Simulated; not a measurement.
# Mg started on a Zn site and a Zn vacancy, 4.55 Å apart on the ideal sites in wurtzite ZnO, 95 atoms, charge −1

Level of theory: DFT, PBEsol, PAW, plane waves.

Command:

```sh
dft run in.yaml --threads 4 --pin off --max-ram 61750MiB --runs-dir r --events-out ev --progress --plain --backend cuda --devices 0, --max-vram 37GiB
```

The input less its lattice and atoms (starting moments on atoms near the defect: 1 μB in all):

```yaml
crystal:
  symmetry: { detect: false }
kpoints:
  mp_grid: { grid: [1, 1, 1], shift: [0.25, 0.25, 0.25] }
hamiltonian:
  xc: pbesol
total_charge: -1
magnetization:
  spin_polarized: true
scf:
  occupations: { method: fermi_dirac, width: 0.01 }
relax:
  f_tol: 0.03
  max_steps: 80
  escape_saddle: false
  adjacent_minimum: "off"
output:
  forces: true
  eigenvalues: true
  populations: true
  charged_corrections: { epsilon: 8.3 }
  write_density: true
  write_potential: true
  elf: true
  volumetric_format: npy
```

Start:

```
Zn O Mg
1.0
     9.68977    0.00000    0.00000
     0.00000   11.18878    0.00000
     0.00000    0.00000   10.42904
Zn O Mg
46 48 1
Direct
  0.16608 0.08265 0.25106
  0.16801 0.08443 0.74784
  0.99666 0.33245 0.24547
  0.99873 0.33231 0.75006
  0.49776 0.08286 0.74797
  0.33430 0.33264 0.24963
  0.33016 0.33277 0.74815
  0.16602 0.58372 0.24997
  0.16510 0.58336 0.74745
  0.99948 0.83022 0.25150
  0.99816 0.83126 0.75221
  0.83554 0.08558 0.24696
  0.83346 0.08082 0.74686
  0.66891 0.33164 0.25093
  0.66944 0.33368 0.74762
  0.50262 0.58477 0.24651
  0.49774 0.58201 0.75132
  0.33256 0.83144 0.25076
  0.33194 0.83461 0.74746
  0.83498 0.58491 0.25089
  0.83777 0.58312 0.75321
  0.66685 0.83129 0.24984
  0.66305 0.83243 0.75084
  0.99912 0.16790 0.49848
  0.00352 0.16855 0.00003
  0.33636 0.16923 0.49990
  0.33201 0.16675 0.00098
  0.16641 0.41681 0.50058
  0.16675 0.41509 0.99650
  0.99440 0.66729 0.50184
  0.99530 0.66537 0.99950
  0.66530 0.16711 0.49497
  0.66607 0.17076 0.99844
  0.49742 0.41693 0.99800
  0.33152 0.66873 0.50148
  0.33454 0.66749 0.99897
  0.16619 0.92008 0.49980
  0.16331 0.91713 0.00024
  0.83288 0.41609 0.49781
  0.83399 0.41402 0.00318
  0.66681 0.66537 0.49649
  0.66568 0.66813 0.99518
  0.49964 0.91764 0.49795
  0.49741 0.91565 0.99799
  0.83336 0.91655 0.49632
  0.82934 0.91570 0.00025
  0.99838 0.16640 0.18501
  0.00086 0.16211 0.68793
  0.33260 0.17027 0.19047
  0.33103 0.16947 0.68619
  0.17075 0.41664 0.18869
  0.16807 0.41486 0.69080
  0.00032 0.66455 0.19371
  0.99810 0.66328 0.69191
  0.66693 0.16621 0.19007
  0.66489 0.16753 0.69002
  0.49715 0.41925 0.18863
  0.49987 0.41638 0.68711
  0.33225 0.66553 0.18877
  0.32870 0.66674 0.68939
  0.16588 0.91439 0.18846
  0.17021 0.91638 0.69105
  0.83023 0.41679 0.18610
  0.83459 0.41423 0.68588
  0.66787 0.66047 0.18803
  0.66688 0.66696 0.68920
  0.50111 0.91448 0.19178
  0.49973 0.91526 0.68840
  0.83113 0.91734 0.18724
  0.83320 0.91295 0.68297
  0.16457 0.07949 0.43994
  0.16779 0.08423 0.93667
  0.99757 0.33587 0.44105
  0.99912 0.33458 0.93780
  0.50296 0.08268 0.44162
  0.50264 0.08531 0.93995
  0.33358 0.33069 0.44076
  0.33687 0.33060 0.93789
  0.16626 0.58136 0.43960
  0.16418 0.58162 0.94117
  0.00357 0.82841 0.43852
  0.99571 0.83333 0.93907
  0.83186 0.08413 0.44160
  0.83104 0.08285 0.94048
  0.66625 0.33334 0.43760
  0.66509 0.33545 0.93832
  0.49908 0.58561 0.43660
  0.49756 0.58312 0.93541
  0.33581 0.83280 0.44006
  0.33477 0.83516 0.93833
  0.83465 0.58391 0.43881
  0.83294 0.58786 0.93790
  0.66628 0.83284 0.43943
  0.66443 0.83581 0.93751
  0.49690 0.41703 0.49957
```

Steps:

```csv
step,energy less the first (eV),largest force component (eV/Å)
start,0.000,1.285
1,-0.777,0.893
2,-1.332,0.154
3,-1.357,0.066
4,-1.362,0.010
```

End:

```
Zn O Mg
1.0
     9.68977    0.00000    0.00000
     0.00000   11.18878    0.00000
     0.00000    0.00000   10.42904
Zn O Mg
46 48 1
Direct
  0.16999 0.08236 0.24839
  0.16674 0.08333 0.74877
  0.99948 0.33096 0.24793
  0.99964 0.33248 0.75051
  0.49951 0.08330 0.73857
  0.33378 0.33077 0.24869
  0.33382 0.33336 0.74935
  0.16525 0.58280 0.25100
  0.16638 0.58279 0.75063
  0.99903 0.83316 0.25051
  0.99960 0.83369 0.75033
  0.82842 0.08261 0.24909
  0.83259 0.08345 0.74875
  0.66648 0.33044 0.24856
  0.66577 0.33348 0.74946
  0.49955 0.58599 0.24951
  0.49961 0.58249 0.75099
  0.33472 0.83548 0.24838
  0.33319 0.83299 0.74873
  0.83328 0.58337 0.25110
  0.83283 0.58289 0.75071
  0.66329 0.83637 0.24883
  0.66575 0.83317 0.74880
  0.99973 0.16610 0.49868
  0.99933 0.16482 0.00083
  0.33367 0.16621 0.49408
  0.33615 0.16472 0.00003
  0.16587 0.41547 0.49946
  0.16734 0.41514 0.00076
  0.99947 0.66663 0.50119
  0.99952 0.66588 0.00040
  0.66536 0.16617 0.49460
  0.66285 0.16446 0.00007
  0.49984 0.41659 0.00147
  0.33327 0.66682 0.49938
  0.33284 0.66816 0.00092
  0.16674 0.91666 0.49890
  0.16666 0.91670 0.99968
  0.83355 0.41557 0.49936
  0.83184 0.41516 0.00098
  0.66557 0.66692 0.49953
  0.66619 0.66820 0.00106
  0.49929 0.91858 0.49441
  0.49967 0.92005 0.00027
  0.83216 0.91665 0.49915
  0.83244 0.91671 0.99997
  0.99952 0.16423 0.18996
  0.99977 0.16662 0.68826
  0.31661 0.17446 0.18098
  0.33011 0.16838 0.68792
  0.16514 0.41735 0.18985
  0.16577 0.41659 0.68937
  0.99952 0.66660 0.18977
  0.99967 0.66652 0.69063
  0.68242 0.17435 0.18090
  0.66918 0.16842 0.68838
  0.50001 0.41832 0.19128
  0.49975 0.41721 0.68710
  0.33051 0.66511 0.18991
  0.33282 0.66542 0.68924
  0.16478 0.91539 0.18921
  0.16590 0.91617 0.68846
  0.83496 0.41836 0.18995
  0.83382 0.41678 0.68928
  0.66809 0.66602 0.19006
  0.66641 0.66558 0.68936
  0.49888 0.90109 0.18095
  0.49949 0.91354 0.68801
  0.83345 0.91550 0.18931
  0.83324 0.91616 0.68867
  0.16513 0.08249 0.43811
  0.16558 0.08265 0.93756
  0.99971 0.33281 0.43813
  0.99952 0.33248 0.94013
  0.49961 0.08390 0.45963
  0.49897 0.08337 0.93077
  0.33223 0.33474 0.43836
  0.33393 0.33404 0.93813
  0.16558 0.58303 0.44051
  0.16637 0.58258 0.94001
  0.99934 0.83268 0.43996
  0.99931 0.83257 0.93964
  0.83418 0.08250 0.43854
  0.83312 0.08250 0.93756
  0.66739 0.33461 0.43844
  0.66526 0.33410 0.93806
  0.49947 0.58335 0.43922
  0.49946 0.58391 0.94034
  0.33185 0.83213 0.43846
  0.33180 0.83327 0.93732
  0.83319 0.58322 0.44066
  0.83240 0.58281 0.94002
  0.66687 0.83231 0.43869
  0.66684 0.83347 0.93749
  0.49987 0.41608 0.49757
```

Self-consistency was reached.

Time: 34 s of wall time on one NVIDIA H100 with 4 processor threads, on a host shared with other runs; peak host memory 1.6 GiB.

(1) How much energy did the relaxation gain, and which atom moved most?

The moment started at 1 μB and ended at 1.0 μB; no other spin state is shown. The one k point has no symmetry partners, which can distort the end along one axis.

## Answers

(1) 1.36 eV in 4 steps, from a start with small random displacements; atom 55 (O) moved 0.20 Å, the median atom 0.04 Å (drift of the whole cell removed).
